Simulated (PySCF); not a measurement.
# HBCl⁺ cation (charge +1, singlet, linear; SMILES of the neutral parent [BH]Cl): values from several kinds of calculation

| quantity | value | level | conditions |
|---|---|---|---|
| highest occupied level | -19.99 eV | CAM-B3LYP/def2-TZVPD, PySCF | [1] |
| highest occupied level | -19.97 eV | CAM-B3LYP/def2-TZVPD, PySCF | [2] |
| highest occupied level | -19.86 eV | M06-2X/def2-TZVPD, PySCF | [2] |
| highest occupied level | -17.26 eV | PBE/def2-TZVPD, PySCF | [2] |
| highest occupied level | -17.58 eV | r2SCAN/def2-TZVPD, PySCF | [1] |
| mean static polarisability | 20.7 bohr³ | CAM-B3LYP/def2-TZVPD, PySCF | [2] |
| mean static polarisability | 20.7 bohr³ | CAM-B3LYP/def2-TZVPD, PySCF | [1] |
| mean static polarisability | 20.7 bohr³ | M06-2X/def2-TZVPD, PySCF | [2] |
| mean static polarisability | 21.1 bohr³ | PBE/def2-TZVPD, PySCF | [2] |
| mean static polarisability | 20.7 bohr³ | r2SCAN/def2-TZVPD, PySCF | [1] |
| orbital gap | 11.89 eV | CAM-B3LYP/def2-TZVPD, PySCF | [1] |
| orbital gap | 11.86 eV | CAM-B3LYP/def2-TZVPD, PySCF | [2] |
| orbital gap | 11.67 eV | M06-2X/def2-TZVPD, PySCF | [2] |
| orbital gap | 6.85 eV | PBE/def2-TZVPD, PySCF | [2] |
| orbital gap | 7.56 eV | r2SCAN/def2-TZVPD, PySCF | [1] |

[1] gas phase, geometry ωB97X-D3(BJ)/def2-TZVPD. [2] gas phase, geometry TPSSh-D3(BJ)/def2-TZVPD.

Read each number with its level of theory.
